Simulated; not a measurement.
YNbN₃:
```
CELL_PARAMETERS angstrom
      4.03259     0.00000     0.00000
      0.00000     4.03259     0.00000
      0.00000     0.00000     4.03259
ATOMIC_POSITIONS crystal
  Y  0.00000 0.00000 0.00000
  Nb 0.50000 0.50000 0.50000
  N  0.50000 0.50000 0.00000
  N  0.50000 0.00000 0.50000
  N  0.00000 0.50000 0.50000
```

Relaxed with r²SCAN. Special points in fractions of this cell's reciprocal vectors: Γ (0.000, 0.000, 0.000); X (0.000, 0.500, 0.000); M (0.500, 0.500, 0.000); R (0.500, 0.500, 0.500).

Question: List the band energies nearest the Fermi level at these points for r²SCAN (plane waves, PAW).

Answer: In eV from the Fermi level; about four levels below and three above (degenerate sets whole), none deeper than 8.9 eV; points with the same levels are listed once.

| k | below | above |
|---|---|---|
| Γ ↑ | -2.54 -2.54 -2.54 -0.81 -0.81 -0.81 | 0.49 0.49 0.49 |
| X ↑ | -2.69 -2.67 -2.67 -2.39 | 0.17 0.17 1.41 |
| M ↑ | -3.58 -3.58 -1.70 -1.70 -0.54 | 0.58 3.61 4.46 |
| R ↑ | -5.02 -5.02 -5.02 -5.02 -5.02 -4.42 | 0.90 0.90 0.90 |
| Γ ↓ | -2.66 -2.66 -2.66 -1.00 -1.00 -1.00 | 0.36 0.36 0.36 |
| X ↓ | -2.83 -2.78 -2.78 -2.51 | 0.05 0.05 1.44 |
| M ↓ | -3.67 -3.67 -1.86 -1.86 -0.62 | 0.38 3.61 4.45 |
| R ↓ | -5.11 -5.11 -5.11 -5.07 -5.07 -4.47 | 0.68 0.68 0.68 |

Space group Pm-3m (cubic perovskite). The start of the workflow was typed in or built on a structure type; neither database checked (COD, Materials Project) lists it. Whether it is the stable phase at ambient conditions was not checked. The cell was relaxed with r²SCAN under the symmetry of its start; whether a distortion lowers the energy is not shown. The run is spin-polarised and keeps a small ferromagnetic moment of 0.24 μB per cell, mostly on N, with ↓ as the majority spin; whether another magnetic state lies lower was not checked. Other orbital occupations within this spin state were not tried. Spin–orbit coupling is left out wherever it is not named.

Potentials: the later of the program's two PAW sets.
